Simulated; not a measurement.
With plane-wave PAW r²SCAN, Ge3N4 in the cubic phase (Fd-3m; Ge on 16c, Ge on 8b, N on 32e) relaxes to a = 8.215 Å. Ge on 16c has 6 nearest neighbours from 1.99 Å (octahedral); Ge on 8b has 4 nearest neighbours from 1.89 Å (tetrahedral). Its formation energy from the elements is -0.048 eV/atom, with no fitted shifts.

The Kohn–Sham gap is 2.68 eV (smallest direct gap 2.71 eV). The valence maximum lies on the K–Γ line, 26 % of the way from K and the conduction minimum at Γ. HSE06 on the same cell gives 3.44 eV. Gap from r²SCAN with spin–orbit coupling: 2.66 eV. The hole mass is 0.39, 2.4, 3.1 mₑ (principal values).

The bulk modulus is 246 GPa. The relaxed-ion elastic constants in GPa are C11 = 404, C12 = 169, C44 = 244. The elastic constants imply a Debye temperature near 806 K. Without the LO–TO term the highest mode at Γ lies at 25.57 THz. Bader charges are Ge +2.07 to +2.22, N -1.63 e.

Symmetry was held in the r²SCAN relaxation. The references are the lowest solids computed at this level, not always the standard phases (solids in place of the gases). Scalar-relativistic: spin–orbit coupling is off unless named, which matters more the heavier the elements.

Potentials: the later of the program's two PAW sets.
